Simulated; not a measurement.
As2Pt:
```cif
data_As8Pt4
_chemical_formula_sum 'Pt4 As8'
_space_group_name_H-M_alt 'Pa-3'
_space_group_IT_number 205
_space_group_name_Hall '-P 2ac 2ab 3'
_cell_length_a 5.98034
_cell_length_b 5.98034
_cell_length_c 5.98034
_cell_angle_alpha 90.000
_cell_angle_beta 90.000
_cell_angle_gamma 90.000
loop_
_atom_site_label
_atom_site_type_symbol
_atom_site_symmetry_multiplicity
_atom_site_Wyckoff_symbol
_atom_site_fract_x
_atom_site_fract_y
_atom_site_fract_z
_atom_site_occupancy
Pt1 Pt 4 a 0.00000 0.00000 0.00000 1
As1 As 8 c 0.38301 0.38301 0.38301 1
```

Relaxed with PBEsol.

Q: Decompose the optical modes at the zone centre into irreducible representations, and say which are infrared and Raman allowed.

A: Point group m-3: Γ_opt = Ag + 2Au + Eg + 2Eu + 3Tg + 5Tu. Infrared: Tu. Raman: Ag, Eg, Tg.

Q: Assign frequencies (DFPT, DFT-PBEsol with PAW potentials; without the LO–TO term).

A: Au 101, Tu 106, Eu 114, Tu 150, Au 168, Tu 174, Eg 204, Tg 213, Tu 236, Eu 244, Tu 248, Tg 256, Ag 266, Tg 280 cm⁻¹.

The cell was relaxed with PBEsol under the symmetry of its start. No spin polarisation was allowed. Spin–orbit coupling is left out wherever it is not named.

Potentials: the later of the program's two PAW sets.
